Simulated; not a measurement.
Varying the input for NaWO3

The reference input for the program (plane-wave DFT with PAW):

```yaml
crystal:
  lattice:
    - [3.969588, 0.0, 0.0]
    - [0.0, 3.969588, 0.0]
    - [0.0, 0.0, 3.969588]
  atoms:
    - { symbol: Na, position: [0.5, 0.5, 0.5] }
    - { symbol: W, position: [0.0, 0.0, 0.0], spin: 1.0 }
    - { symbol: O, position: [0.5, 0.0, 0.0] }
    - { symbol: O, position: [0.0, 0.5, 0.0] }
    - { symbol: O, position: [0.0, 0.0, 0.5] }
basis:
  ecutwfc: 420
kpoints:
  mp_grid: { grid: [4, 4, 4] }
hamiltonian:
  xc: pbe
scf:
  occupations: { method: gaussian, width: 0.1 }
  lower_state_search: "off"
output:
  forces: true
  stress: true
  eigenvalues: true
  populations: true
magnetization:
  spin_polarized: true
```

Command:

```bash
dft run input.yaml --threads 1 --pin off --max-ram 1331MiB --backend cpu --events-out ev --progress --plain --runs-dir out
```

The run converges in 13 SCF iterations on 10 irreducible k-points: pressure -8.03 GPa, no gap, cell moment 0.62 μB.

Settings here are deliberately varied, not converged. Each trial's input is given as a difference from the reference's; energies are extrapolated to zero smearing where there is one, and pressure is positive in compression.

Trial 1:

```diff
 basis:
-  ecutwfc: 420
+  ecutwfc: 0
 scf:
-  occupations: { method: gaussian, width: 0.1 }
+  occupations: { method: fermi_dirac, width: 0.26 }
+  algorithm: direct_min
+  max_iter: 77
```

The program refuses the input:

```text
Error: invalid value for `basis.ecutwfc`: must be finite and > 0; got 0 eV
```

Next try, with these keys changed back:

```diff
 basis:
-  ecutwfc: 0
+  ecutwfc: 420
```

The run converges in 14 SCF iterations on 10 irreducible k-points: energy 9.50 meV per atom below the reference, pressure -7.86 GPa, no gap, cell moment 0.00 μB. It warns that the starting moments were lost; that the state wasn't tested for a lower one.

Trial 2:

```diff
-basis:
-  ecutwfc: 420
+basis: {}
 hamiltonian:
-  xc: pbe
+  xc: blyp
+  pseudopotentials: { kind: nc }
 scf:
-  occupations: { method: gaussian, width: 0.1 }
+  occupations: { method: fixed }
+  max_iterations: 100
+  max_iter: 53
```

The program refuses the input:

```text
Error: YAML parse error: error: line 21 column 3: unknown field `max_iterations`, expected one of max_iter, algorithm, n_extra_bands, self_checks, convergence, lower_state_search, omitted_lower_state_checks, lower_solution_reach, mixing, occupations, eigensolver, initial_density, exx
```

Next try, without the unknown key:

```diff
 scf:
-  max_iterations: 100
```

The program refuses the input:

```text
Error: inconsistent input (scf.occupations.method, magnetization): a σ = 0 step fill (method: fixed, or a smearing width below the step floor) cannot realise an odd electron count (41) without a locked total moment — the per-k integer fill puts the same N_el/2 bands in each spin channel …
```

Next try, with these keys changed back:

```diff
 scf:
-  occupations: { method: fixed }
+  occupations: { method: gaussian, width: 0.1 }
```

The run converges in 13 SCF iterations on 10 irreducible k-points: at 1240 eV, the cutoff that these potentials take when none is typed, pressure -3.13 GPa, no gap, cell moment 0.62 μB.

Trial 3:

```diff
 kpoints:
-  mp_grid: { grid: [4, 4, 4] }
+  mp_grid: { grid: [1, 1, 1], shift: [0.5, 0.5, 0.5] }
 scf:
-  occupations: { method: gaussian, width: 0.1 }
+  occupations: { method: fixed }
+  n_extra_bands: 5
+  max_iter: 100
```

The program refuses the input:

```text
Error: inconsistent input (scf.occupations.method, magnetization): a σ = 0 step fill (method: fixed, or a smearing width below the step floor) cannot realise an odd electron count (41) without a locked total moment — the per-k integer fill puts the same N_el/2 bands in each spin channel …
```

Next try, with these keys changed back:

```diff
 scf:
-  occupations: { method: fixed }
+  occupations: { method: gaussian, width: 0.1 }
```

The run converges in 11 SCF iterations on 1 irreducible k-point: energy 1.30 eV per atom below the reference, pressure -13.43 GPa, no gap, cell moment 1.00 μB.

Trial 4:

```diff
 basis:
-  ecutwfc: 420
+  ecutwfc: 520
 scf:
-  occupations: { method: gaussian, width: 0.1 }
+  occupations: { method: fermi_dirac, width: "300 K" }
```

The run converges in 13 SCF iterations on 10 irreducible k-points: energy 3.31 meV per atom below the reference, pressure -8.02 GPa, no gap, cell moment 0.62 μB.

Trial 5:

```diff
 basis:
-  ecutwfc: 420
+  ecutwfc: "20 Ha"
 kpoints:
-  mp_grid: { grid: [4, 4, 4] }
+  mp_grid: { grid: [4, 5, 1] }
```

The run converges in 17 SCF iterations on 9 irreducible k-points: energy 881 meV per atom above the reference, pressure -2.67 GPa, no gap, cell moment 0.00 μB. It warns that the count of filled bands differs between k-points; that the starting moments were lost; that the mesh lowers the symmetry.

Trial 6:

```diff
 basis:
+  ecutrho_ratio: 2
 kpoints:
-  mp_grid: { grid: [4, 4, 4] }
+  mp_grid: { grid: [2, 2, 2] }
 scf:
-  occupations: { method: gaussian, width: 0.1 }
-  lower_state_search: "off"
+  occupations: { method: gaussian }
+  self_checks: high
+  max_iter: 86
 output:
+  efg: {}
```

The run converges in 11 SCF iterations on 4 irreducible k-points: energy 30.4 meV per atom above the reference, pressure -9.14 GPa, no gap, cell moment 0.50 μB. It warns that the density cutoff lies under the recommended one; that field gradients leave spin–orbit coupling out.

Trial 7:

```diff
 basis:
-  ecutwfc: 420
+  ecutwfc: 330
 scf:
+  n_extra_bands: 2
```

The run converges in 14 SCF iterations on 10 irreducible k-points: energy 108 meV per atom above the reference, pressure -7.91 GPa, no gap, cell moment 0.62 μB. It warns that the cutoff lies under the recommended one, 420 eV for these potentials; that the bands leave little room for a larger moment.

Trial 8:

```diff
 scf:
+  n_extra_bands: 2
```

The run converges in 13 SCF iterations on 10 irreducible k-points: the reference's energy to 0.01 meV per atom, pressure -8.03 GPa, no gap, cell moment 0.62 μB. It warns that the bands leave little room for a larger moment.

Trial 9 (left-handed cell):

```diff
 crystal:
   lattice:
-    - [3.969588, 0.0, 0.0]
-    - [0.0, 3.969588, 0.0]
-    - [0.0, 0.0, 3.969588]
+    - [0.0, 3.969588, 0.0]
+    - [3.969588, 0.0, 0.0]
+    - [0.0, 0.0, 3.969588]
   atoms:
+    - { symbol: O, position: [0.0, 0.5, 0.0] }
-    - { symbol: O, position: [0.0, 0.5, 0.0] }
 basis:
+  ecutrho_ratio: 2
 scf:
+  max_iter: 76
```

The run converges in 13 SCF iterations on 10 irreducible k-points: energy 2.64 meV per atom below the reference, pressure -7.54 GPa, no gap, cell moment 0.62 μB. It warns that the density cutoff lies under the recommended one.

Trial 10:

```diff
 crystal:
   atoms:
-    - { symbol: W, position: [0.0, 0.0, 0.0], spin: 1.0 }
+    - { symbol: W, position: [0.0, 0.0, 0.0] }
-basis:
-  ecutwfc: 420
+basis: {}
 kpoints:
-  mp_grid: { grid: [4, 4, 4] }
+  mp_grid: { grid: [3, 2, 2] }
 scf:
-  occupations: { method: gaussian, width: 0.1 }
-  lower_state_search: "off"
+  occupations: { method: fermi_dirac, width: 0.078 }
 output:
-  populations: true
```

The run converges in 17 SCF iterations on 6 irreducible k-points: energy 29.0 meV per atom below the reference, pressure -10.25 GPa, no gap, cell moment 0.07 μB. It warns that no starting moments were given; that the mesh lowers the symmetry.

Trial 11:

```diff
 scf:
-  occupations: { method: gaussian, width: 0.1 }
+  occupations: { method: gaussian, width: 0.0067 }
+  n_extra_bands: 2
+  max_iter: 30
+  convergence: { dr2_threshold: "1e-4 eV" }
```

The run converges in 11 SCF iterations on 10 irreducible k-points: energy 0.40 meV per atom above the reference, pressure -8.04 GPa, no gap, cell moment 0.63 μB. It warns that the SCF threshold is loose for the forces; that the bands leave little room for a larger moment; that the SCF threshold is loose for the stress.

Trial 12:

```diff
 kpoints:
-  mp_grid: { grid: [4, 4, 4] }
+  mp_grid: { kspacing: 1.2 }
 hamiltonian:
-  xc: pbe
+  xc: pw92
```

The run converges in 14 SCF iterations on 4 irreducible k-points: pressure -19.30 GPa, no gap, cell moment 0.50 μB.

Time and hardware: 13 of the runs behind this (inputs of 5 atoms) took 2.3 to 27 s of wall time each (median 7.1 s), on one thread (processor not recorded). Among them: PBE single point (11 runs), 2.3 to 15 s each; BLYP single point, 27 s. This isn't a like-for-like benchmark. The program was a development build.
